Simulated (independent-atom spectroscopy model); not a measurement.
# Photoelectron survey of Al₂Mo₃C

Material: Al₂Mo₃C, density 7.3 g/cm³ (from a DFT-relaxed cell). Simulated survey. Each area is atoms × Dirac-Hartree-Slater cross section × dipole angular factor (unpolarised light) × TPP-2M mean free path, with flat transmission and tabulated elemental binding energies, so there are no chemical shifts. The TPP-2M gap parameter is set to 0, which shortens the paths if the solid is an insulator. Listed are full shells bound by more than 14 eV, with kinetic energy above 150 eV and area above 1 % of the strongest (a doublet is listed only if both partners pass the cuts on binding and kinetic energy, and then whole if its stronger partner passes 1 %); Auger lines and the 2s levels of N, O and F are left out, and shallow levels are bands in real solids.

Input settings:

```yaml
task: "xps"
elements: ["Al", "Mo", "C"]
counts: [2, 3, 1]
density: 7.3   # g/cm^3
photon_energy: 1486.7   # eV
source_analyser_angle: 60   # deg
valence_electrons: 28
tpp_gap_parameter: 0.0   # eV
```

Conditions: photon energy 1486.7 eV, 60° between source and analyser.

Peaks as binding energy (eV) (assignment, relative intensity): 35.5 (Mo 4p3/2, 17.7), 37.6 (Mo 4p1/2, 9.2), 63.2 (Mo 4s, 9.1), 72.6 (Al 2p, 6.9), 117.8 (Al 2s, 10.1), 227.9 (Mo 3d5/2, 100.0), 231.1 (Mo 3d3/2, 68.9), 284.2 (C 1s, 6.0), 394.0 (Mo 3p3/2, 99.6), 411.6 (Mo 3p1/2, 50.2), 506.3 (Mo 3s, 37.4).
